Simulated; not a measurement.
A starting guess for SnMo2N:

```yaml
crystal:
  lattice:
    - [3.04412, 0.00000, 0.00000]
    - [-1.52206, 2.63629, 0.00000]
    - [0.00000, 0.00000, 13.64534]
  atoms:
    - { symbol: Sn, position: [0.33333, 0.66667, 0.75000] }
    - { symbol: Sn, position: [0.66667, 0.33333, 0.25000] }
    - { symbol: Mo, position: [0.33333, 0.66667, 0.08600] }
    - { symbol: Mo, position: [0.66667, 0.33333, 0.58600] }
    - { symbol: Mo, position: [0.66667, 0.33333, 0.91400] }
    - { symbol: Mo, position: [0.33333, 0.66667, 0.41400] }
    - { symbol: N, position: [0.00000, 0.00000, 0.00000] }
    - { symbol: N, position: [0.00000, 0.00000, 0.50000] }
```

Spin-polarised; directions of the starting spins, atom by atom: 0 0 ↑ ↑ ↑ ↑ 0 0.

Task: What pressure and largest force component does the unnamed program at the PBE level (PAW) find here?

Result: 13.9 GPa and 0.54 eV/Å.

Task: Cell and atoms are relaxed under the start's symmetry. What changes?

Result: The volume grows by 9.4 % and the energy changes by -127 meV/atom; space group P6_3/mmc. Structure at the end of this first relaxation, on a coarse k-mesh:
```yaml
crystal:
  lattice:
    - [3.25629, 0.00000, 0.00000]
    - [-1.62814, 2.82003, 0.00000]
    - [0.00000, 0.00000, 13.04702]
  atoms:
    - { symbol: Sn, position: [0.33333, 0.66667, 0.75000] }
    - { symbol: Sn, position: [0.66667, 0.33333, 0.25000] }
    - { symbol: Mo, position: [0.33333, 0.66667, 0.07615] }
    - { symbol: Mo, position: [0.66667, 0.33333, 0.57615] }
    - { symbol: Mo, position: [0.66667, 0.33333, 0.92385] }
    - { symbol: Mo, position: [0.33333, 0.66667, 0.42385] }
    - { symbol: N, position: [0.00000, 0.00000, 0.00000] }
    - { symbol: N, position: [0.00000, 0.00000, 0.50000] }
```

The start of the workflow was typed in or built on a structure type; neither database checked (COD, Materials Project) lists it. Its standing as an ambient phase is unchecked. The PBE relaxation kept the symmetry of its start; its stability against distortions is not shown here. The workflow began spin-polarised and lost its moments. Scalar-relativistic: spin–orbit coupling is off unless named, which matters more the heavier the elements.

Potentials: the earlier of the program's two PAW sets.
